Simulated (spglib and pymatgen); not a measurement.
Hg: a form to analyse

This cell was written in a non-standard basis with a shifted origin.

```yaml
crystal:
  lattice:
    - [-2.06969, 6.20908, -1.80226]
    - [0.00000, -4.13939, 3.60452]
    - [0.00000, 4.13939, 0.00000]
  atoms:
    - { symbol: Hg, position: [0.19067, 0.16398, 0.35591] }
```

Task: Find the space group, the conventional cell and the occupied Wyckoff positions.

Result: Tetragonal, point group 4/mmm, Pearson symbol tI2; the primitive cell holds 1 atom. Sites, in one of the equivalent choices of origin:

Space group I4/mmm (No. 139); a = b = 4.139 Å, c = 3.605 Å, α = β = γ = 90.00°

```json
[
 {"atom": "Hg", "site": "2a", "symmetry": "4/mmm", "x": "0.0000", "y": "0.0000", "z": "0.0000"}
]
```

Structure: Materials Project mp-569289, relaxed with DFT. Worked out with spglib and pymatgen to 0.01 Å.
